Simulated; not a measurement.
AuRh$_{2}$:
```yaml
crystal:
  lattice:
    - [4.51395, 0.00000, 0.00000]
    - [-2.25697, 3.90919, 0.00000]
    - [0.00000, 0.00000, 26.00000]
  atoms:
    - { symbol: Au, position: [0.00000, 0.00000, 0.50000] }
    - { symbol: Rh, position: [0.33333, 0.66667, 0.50000] }
    - { symbol: Rh, position: [0.66667, 0.33333, 0.50000] }
```
The run is spin-polarised; directions of the spins, atom by atom: 0 ↑ ↑.
Free-standing layer in the xy plane with vacuum along z and no interaction between images.

Relaxed with r²SCAN+D4.

Question: All from DFT-r²SCAN+D4 with PAW potentials, unless another level is named. Give the electronic character.

Answer: metallic.

Question: Give the work function.

Answer: 5.64 eV.

Space group P6/mmm. The layer was typed in or built on a layer type; whether it exists free-standing was not checked. It is flat by the symmetry kept. Symmetry was held in the r²SCAN+D4 relaxation; whether a distortion lowers the energy is not shown. The final state is ferromagnetic, not a proven ground state: a start with opposite moments on the two Rh atoms lost its moments and ended higher in energy. Other orbital occupations within this spin state were not tried. The pairwise dispersion correction was not fitted to metals. Scalar-relativistic: spin–orbit coupling is off unless named, which matters more the heavier the elements.

Potentials: the later of the program's two PAW sets.
